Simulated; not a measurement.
The relaxed structure here is a generated cell of Hf: the first start was made by placing the elements on the sites of a structure type, and the end was not matched to a known phase here, so it may be hypothetical. Known forms of Hf include space group No. 194.

One stationary structure of Hf. Space group Pm-3n (No. 223). Method: r2SCAN (plane waves to 500 eV, PAW, scalar-relativistic).

Space group Pm-3n (No. 223); a = b = c = 5.638 Å, α = β = γ = 90.00°

| atom | site | symmetry | x | y | z |
|---|---|---|---|---|---|
| Hf | 6c | -4m.2 | 0.0000 | 0.5000 | 0.2500 |
| Hf | 2a | m-3. | 0.0000 | 0.0000 | 0.0000 |

| Quantity | Result |
|---|---|
| Volume per atom | 22.40 Å³ |
| Band gap | zero (metallic) |
| Density of states at the Fermi level | about 2.5 states/eV/atom (0.05 eV Fermi–Dirac broadening, 8×8×8 k-mesh) |
| Shortest distances | Hf–Hf 2.82 Å |
| k-mesh | 8×8×8 |

Band energies at high-symmetry points (eV from the Fermi level; labels of this space group; no spin-orbit coupling), from −5 eV up to 4.9 eV:

```csv
point,energies
Γ,-3.33 -3.33 -2.80 -1.64 -1.64 -1.64 -1.02 -1.02 -1.02 -0.92 -0.92 -0.92 -0.66 -0.48 -0.48 -0.48 -0.02 0.07 0.07 1.41 1.41 1.90 1.90 1.90 3.79 3.79 4.13 4.13 4.13 4.25 4.25 4.25
X,-3.03 -3.03 -2.16 -2.16 -1.35 -1.35 -0.97 -0.97 -0.69 -0.69 -0.23 -0.23 -0.03 -0.03 0.07 0.07 0.19 0.19 1.50 1.50 1.55 1.55 3.03 3.03 3.21 3.21 3.62 3.62 4.52 4.52
M,-4.19 -4.12 -4.12 -4.03 -2.69 -2.39 -2.39 -1.43 -0.71 -0.71 -0.40 -0.14 -0.06 -0.06 -0.05 -0.03 -0.03 0.05 0.17 0.93 1.33 1.65 1.65 2.09 2.73 2.73 2.77 3.10 3.16 4.51 4.51 4.57 4.72
R,-3.11 -3.11 -3.11 -3.11 -3.11 -3.11 -3.00 -3.00 -0.64 -0.64 -0.64 -0.64 0.14 0.14 0.14 0.14 0.14 0.14 0.71 0.71 0.71 0.71 0.71 0.71 3.85 3.85 3.85 3.85 3.85 3.85
```

The run was made without spin polarisation, so magnetism was not tested.

The run could not lose the symmetry of its start, so the end can be a saddle point.

All atoms sit on sites fixed by symmetry, so only the cell could relax.
